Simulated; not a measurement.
Unnamed-code input:

Unnamed-code input:
```yaml
crystal:
  lattice:
    - [1.63452, -4.97009, 0.0]
    - [1.63452, 4.97009, 0.0]
    - [0.0, 0.0, 4.10231]
  atoms:
    - { symbol: Ta, position: [0.639, 0.361, 0.25] }
    - { symbol: Ag, position: [0.918, 0.082, 0.25] }
    - { symbol: Ta, position: [0.361, 0.639, 0.75] }
    - { symbol: Ag, position: [0.082, 0.918, 0.75] }
kpoints:
  mp_grid: { grid: [11, 11, 8] }
hamiltonian:
  xc: r2scan
  pseudopotentials: { paw: { folder: ./paw }, kind: paw }
scf:
  occupations: { method: gaussian, width: 0.1 }
relax:
  f_tol: 0.02
  max_steps: 150
  cell: {}
output: { eigenvalues: true }
```

Output (shortened):

```
Relaxation: its limit of steps is 150 (relax.max_steps)
Pseudopotentials: kind: paw
Pseudopotential: Ta, paw, valence charge 13
Pseudopotential: Ag, paw, valence charge 19
Functional definition: r2SCAN
Crystal: 4 atoms, lattice volume = 66.652 Å³
Basis set: ecut = 500 eV, 1697 PW (Γ), exchange–correlation on 160×160×120 points (64 copies of the dense FFT grid, shifted against one another)
Bands: 39, of which v1, the nominal top of the filled ones, is band 32 counted from 1 (31 counted from 0)
Symmetry: 8 space group operations
Space group: Cmcm (ITA 63), of the structure as read, at distance tolerance 4.1e-5 Å
k-points: 180 of 968
PAW frozen core: Ta, regenerated for the run's functional
PAW frozen core: Ag, regenerated for the run's functional
Initial density: superposition of atomic densities (chi_scale 0.1, normalization cell, long waves kept (reshape's long-wave potential 0.00 eV rms))
Initial wavefunctions: pseudopotential atomic-orbital guess
Eigensolver: davidson
Functional: x = r2scan, c = r2scan; τ floored in thin density (d = 2e-4 eV/Å³)
all-band conjugate gradients solve this SCF's bands
SCF 1 converged in 9 iterations: F = -35094.494728 eV  dr2 = 6.80e-9
relax step   1: F+E_penalty+E_count = -35094.49472807 eV  Δ(F+E_penalty+E_count) = +0.000e0 eV  max|allowed force component| = 2.322e0 eV/Å  Δτ_max = 0.0000 Å  P = +18.604 GPa  Ω = 66.652 Å³  (9 SCF iters, dr2 threshold 1.00e-7 eV, accepted)
density extrapolation: transplant  |δρ|_rms = 5.480e-2 e/Å³  SAD shift = 3.134e-1 e/Å³
Crystal: 4 atoms, lattice volume = 73.646 Å³
Basis set: ecut = 500 eV, 1871 PW (Γ), exchange–correlation on 160×160×120 points (64 copies of the dense FFT grid, shifted against one another)
Initial density: handed on by an earlier stage of this run
Initial wavefunctions: those handed on with the density
SCF 2 converged in 8 iterations: F = -35095.344801 eV  dr2 = 1.44e-7
relax step   2: F+E_penalty+E_count = -35095.34480074 eV  Δ(F+E_penalty+E_count) = -8.501e-1 eV  max|allowed force component| = 7.257e-1 eV/Å  Δτ_max = 0.1948 Å  P = -4.310 GPa  Ω = 73.646 Å³  energy of the carried Pulay correction = -3.317e-3 eV  (8 SCF …
density extrapolation: transplant  |δρ|_rms = 4.948e-2 e/Å³  SAD shift = 2.679e-1 e/Å³
Crystal: 4 atoms, lattice volume = 72.106 Å³
Basis set: ecut = 500 eV, 1805 PW (Γ), exchange–correlation on 160×160×120 points (64 copies of the dense FFT grid, shifted against one another)
SCF 3 converged in 8 iterations: F = -35095.930127 eV  dr2 = 2.60e-7
relax step   3: F+E_penalty+E_count = -35095.93012658 eV  Δ(F+E_penalty+E_count) = -5.853e-1 eV  max|allowed force component| = 9.733e-1 eV/Å  Δτ_max = 0.1182 Å  P = -1.692 GPa  Ω = 72.106 Å³  energy of the carried Pulay correction = -2.616e-3 eV  (8 SCF …
density extrapolation: transplant  |δρ|_rms = 4.950e-2 e/Å³  SAD shift = 2.935e-1 e/Å³
Crystal: 4 atoms, lattice volume = 70.292 Å³
Basis set: ecut = 500 eV, 1777 PW (Γ), exchange–correlation on 160×160×120 points (64 copies of the dense FFT grid, shifted against one another)
SCF 4 converged in 8 iterations: F = -35096.412928 eV  dr2 = 1.70e-7
relax step   4: F+E_penalty+E_count = -35096.41292769 eV  Δ(F+E_penalty+E_count) = -4.828e-1 eV  max|allowed force component| = 7.158e-1 eV/Å  Δτ_max = 0.1002 Å  P = +2.266 GPa  Ω = 70.292 Å³  energy of the carried Pulay correction = -1.769e-3 eV  (8 SCF …
density extrapolation: transplant  |δρ|_rms = 4.911e-2 e/Å³  SAD shift = 2.589e-1 e/Å³
Crystal: 4 atoms, lattice volume = 68.956 Å³
Basis set: ecut = 500 eV, 1739 PW (Γ), exchange–correlation on 160×160×120 points (64 copies of the dense FFT grid, shifted against one another)
SCF 5 converged in 8 iterations: F = -35096.706731 eV  dr2 = 6.57e-8
relax step   5: F+E_penalty+E_count = -35096.70673118 eV  Δ(F+E_penalty+E_count) = -2.938e-1 eV  max|allowed force component| = 7.839e-1 eV/Å  Δτ_max = 0.0555 Å  P = +4.469 GPa  Ω = 68.956 Å³  energy of the carried Pulay correction = -1.131e-3 eV  (8 SCF …
density extrapolation: transplant  |δρ|_rms = 4.836e-2 e/Å³  SAD shift = 2.020e-1 e/Å³
Crystal: 4 atoms, lattice volume = 68.175 Å³
Basis set: ecut = 500 eV, 1733 PW (Γ), exchange–correlation on 160×160×120 points (64 copies of the dense FFT grid, shifted against one another)
SCF 6 converged in 8 iterations: F = -35096.919113 eV  dr2 = 2.55e-7
relax step   6: F+E_penalty+E_count = -35096.91911283 eV  Δ(F+E_penalty+E_count) = -2.124e-1 eV  max|allowed force component| = 4.303e-1 eV/Å  Δτ_max = 0.0388 Å  P = +5.126 GPa  Ω = 68.175 Å³  energy of the carried Pulay correction = -7.518e-4 eV  (8 SCF …
density extrapolation: transplant  |δρ|_rms = 4.882e-2 e/Å³  SAD shift = 7.351e-2 e/Å³
Crystal: 4 atoms, lattice volume = 69.636 Å³
Basis set: ecut = 500 eV, 1773 PW (Γ), exchange–correlation on 160×160×120 points (64 copies of the dense FFT grid, shifted against one another)
SCF 7 converged in 7 iterations: F = -35096.962844 eV  dr2 = 1.82e-7
relax step   7: F+E_penalty+E_count = -35096.96284447 eV  Δ(F+E_penalty+E_count) = -4.373e-2 eV  max|allowed force component| = 1.996e-1 eV/Å  Δτ_max = 0.0101 Å  P = +1.120 GPa  Ω = 69.636 Å³  energy of the carried Pulay correction = -1.457e-3 eV  (7 SCF …
density extrapolation: transplant  |δρ|_rms = 4.761e-2 e/Å³  SAD shift = 3.818e-2 e/Å³
Crystal: 4 atoms, lattice volume = 70.089 Å³
SCF 8 converged in 6 iterations: F = -35096.974789 eV  dr2 = 2.53e-7
relax step   8: F+E_penalty+E_count = -35096.97478881 eV  Δ(F+E_penalty+E_count) = -1.194e-2 eV  max|allowed force component| = 1.055e-1 eV/Å  Δτ_max = 0.0174 Å  P = -0.628 GPa  Ω = 70.089 Å³  energy of the carried Pulay correction = -1.672e-3 eV  (6 SCF …
density extrapolation: transplant  |δρ|_rms = 4.762e-2 e/Å³  SAD shift = 4.901e-2 e/Å³
Crystal: 4 atoms, lattice volume = 69.754 Å³
Basis set: ecut = 500 eV, 1769 PW (Γ), exchange–correlation on 160×160×120 points (64 copies of the dense FFT grid, shifted against one another)
SCF 9 converged in 6 iterations: F = -35096.976599 eV  dr2 = 2.55e-8
relax step   9: F+E_penalty+E_count = -35096.97659858 eV  Δ(F+E_penalty+E_count) = -1.810e-3 eV  max|allowed force component| = 1.617e-2 eV/Å  Δτ_max = 0.0109 Å  P = +0.189 GPa  Ω = 69.754 Å³  energy of the carried Pulay correction = -1.513e-3 eV  (6 SCF …
density extrapolation: transplant  |δρ|_rms = 4.782e-2 e/Å³  SAD shift = 7.237e-3 e/Å³
Crystal: 4 atoms, lattice volume = 69.834 Å³
SCF 10 converged in 4 iterations: F = -35096.976644 eV  dr2 = 1.02e-7
relax step  10: F+E_penalty+E_count = -35096.97664363 eV  Δ(F+E_penalty+E_count) = -4.505e-5 eV  max|allowed force component| = 8.028e-4 eV/Å  Δτ_max = 0.0016 Å  P = +0.001 GPa  Ω = 69.834 Å³  energy of the carried Pulay correction = -1.551e-3 eV  (4 SCF …
Crystal: 4 atoms, lattice volume = 69.834 Å³
Basis set: ecut = 500 eV, 1769 PW (Γ), exchange–correlation on 180×180×144 points (64 copies of the dense FFT grid, shifted against one another)
Initial wavefunctions: pseudopotential atomic-orbital guess (no wavefunctions were taken with the density)
SCF 11 converged in 8 iterations: F = -35096.982917 eV  dr2 = 3.01e-12
relax step  11: F+E_penalty+E_count = -35096.98291667 eV  Δ(F+E_penalty+E_count) = -6.273e-3 eV  max|allowed force component| = 2.814e-3 eV/Å  Δτ_max = 0.0000 Å  P = +0.026 GPa  Ω = 69.834 Å³  stress off target by 6.61e-2 GPa  SCF on the basis re-selected at …
density extrapolation: transplant  |δρ|_rms = 4.779e-2 e/Å³  SAD shift = 1.649e-3 e/Å³
Crystal: 4 atoms, lattice volume = 69.847 Å³
SCF 12 converged in 5 iterations: F = -35096.982918 eV  dr2 = 1.30e-9
relax step  12: F+E_penalty+E_count = -35096.98291808 eV  Δ(F+E_penalty+E_count) = -1.409e-6 eV  max|allowed force component| = 3.724e-4 eV/Å  Δτ_max = 0.0003 Å  P = +0.003 GPa  Ω = 69.847 Å³  energy of the carried Pulay correction = -6.338e-6 eV  (5 SCF …
Crystal: 4 atoms, lattice volume = 69.847 Å³
SCF 13 converged in 4 iterations: F = -35096.982924 eV  dr2 = 1.13e-11
relax step  13: F+E_penalty+E_count = -35096.98292445 eV  Δ(F+E_penalty+E_count) = -6.370e-6 eV  max|allowed force component| = 3.827e-4 eV/Å  Δτ_max = 0.0000 Å  P = +0.003 GPa  Ω = 69.847 Å³  stress off target by 5.59e-3 GPa  SCF on the basis re-selected at …
SCF converged after 4 iterations
Stability not checked: this state was not tested for a lower state beside it, because too few of the mixer's solves of this state at the end of the SCF gave a …
Free energy (F): -35096.982924 eV
Harris-Foulkes:  -35096.982924 eV  (|F-HF|=3.27e-10)
Internal energy: -35096.970272 eV  (E = F + TS)
E sigma→0 (E₀):  -35096.976598 eV
Entropy (-TS):   -0.012652 eV (-3.163 meV/atom)
Fermi energy:    18.208377 eV
--- Per-component energies (eV) ---
  E_band       = -744.692085
  E_kinetic    = 1723.435262
  E_local      = -5784.022339  (includes V_loc(G=0)·N_el)
  E_nonlocal   = 41.802481
  E_hartree    = 2712.102539
  E_xc         = -913.880319
  E_vxc        = -967.048474  (∫ρ·V_xc dr)
  E_paw        = -24615.948945  (= ΣΔE_a)
  E_vpaw       = -1242.278686  (= ΣTr[D̂ρ^β])
  E_aug_tail   = 0.000421  (compensation charges beyond the density's cutoff)
  E_vtau       = 59.214163  (kinetic-family band-sum trace: ∫τ·v_τ [+ j·A + Jᵃ·Aᵃ] dr)
  E_ewald      = -8257.927685
  E_core_change = -2.531687  (= ΣΔE_core)
  E_smearing   = -0.012652  (= −TS)
  E_closure    = 0.000000  (closes the sum)
  Σ components = -35096.982924   (vs F -35096.982924, Δ=0.00e0)
--- Forces (eV/Å), atoms counted from 1 ---
  atom   1  Ta     0.00000000    -0.00038268     0.00000000
  atom   2  Ag     0.00000000    -0.00011240     0.00000000
  atom   3  Ta     0.00000000     0.00038268     0.00000000
  atom   4  Ag     0.00000000     0.00011240     0.00000000
  max |Σ_I F_I| component: 0.0 eV/Å
--- Stress (GPa, compression-positive) ---
       -0.000745       0.000000       0.000000
        0.000000       0.005362       0.000000
        0.000000       0.000000       0.005588
  P = ⅓ Tr σ = 0.0034 GPa (0.034 kbar)
  The stress holds the Pulay correction. Without it, at fixed plane waves, as pw.x and ABINIT print it: P = -0.0728 GPa
  The stress includes an estimate of the error left by incomplete SCF convergence (largest component 0.0000 GPa).
--- Band table (eV; the first three rows and the last of 180) ---
  k-point 0: bands = ["-76.9473", "-76.9310", "-51.3151", "-51.2680", "-39.5868", "-39.5211", "-39.4772", "-39.4522", "-39.4132", "-39.3972", "-17.3773", "-17.3204", "-17.1560", "-16.9276", "-16.3756", "-16.2746", "9.6303", "11.3971", "11.5047", "11.8138", …
  k-point 1: bands = ["-76.9467", "-76.9316", "-51.3133", "-51.2698", "-39.5850", "-39.5248", "-39.4755", "-39.4519", "-39.4126", "-39.3978", "-17.3837", "-17.3270", "-17.1392", "-16.9325", "-16.3718", "-16.2784", "9.7949", "11.4206", "11.4871", "11.7885", …
  k-point 2: bands = ["-76.9449", "-76.9334", "-51.3082", "-51.2749", "-39.5797", "-39.5345", "-39.4710", "-39.4521", "-39.4108", "-39.3995", "-17.3943", "-17.3444", "-17.0991", "-16.9474", "-16.3609", "-16.2894", "10.2659", "11.4272", "11.4886", "11.7286", …
  k-point 179: bands = ["-76.9392", "-76.9392", "-51.2916", "-51.2916", "-39.5596", "-39.5596", "-39.4589", "-39.4589", "-39.4052", "-39.4052", "-17.3902", "-17.3902", "-17.0068", "-17.0068", "-16.3252", "-16.3252", "11.5496", "11.5496", "11.7371", "11.7371", …
  band table: 39 of 39 bands, residual norms ≤ 1.0e-3 eV
--- Relaxed structure (11 steps of the walk, 11 accepted, 2 SCFs on fresh bases) ---
  F+E_penalty+E_count = -35096.98292445 eV   max|allowed force component| = 3.827e-4 eV/Å   (the final SCF, on the basis selected at the relaxed cell)
to start a new deck from the relaxed geometry:
  cell:  # Å, volume = 69.8467 Å³
    - [1.3409067622633222, -5.74812838902383, 0.0]
    - [1.3409067622633222, 5.74812838902383, 0.0]
    - [0.0, 0.0, 4.53096601542361]
  atoms:
    - { symbol: Ta, position: [0.6823807765385966, 0.31761922346140337, 0.25] }
    - { symbol: Ag, position: [0.9366389826651129, 0.06336101733488703, 0.25] }
    - { symbol: Ta, position: [0.31761922346140337, 0.6823807765385966, 0.7500000000000001] }
    - { symbol: Ag, position: [0.06336101733488703, 0.9366389826651129, 0.7500000000000001] }
```

Cost: very roughly 10 core-minutes on shared cores.

The start of the workflow was typed in or built on a structure type; neither database checked (COD, Materials Project) lists it. Its standing as an ambient phase is unchecked. Symmetry was held in the r²SCAN relaxation; its stability against distortions is not shown here. No spin polarisation was allowed. Its formation energy is positive at this level, so the cell may be metastable or incomplete. Scalar-relativistic: spin–orbit coupling is off unless named, which matters more the heavier the elements.

Potentials: the earlier of the program's two PAW sets. The files were generated under PBE; for other functionals the program regenerates the frozen cores, and for LDA and PBEsol the local potential too.

The unnamed code is a plane-wave DFT program.
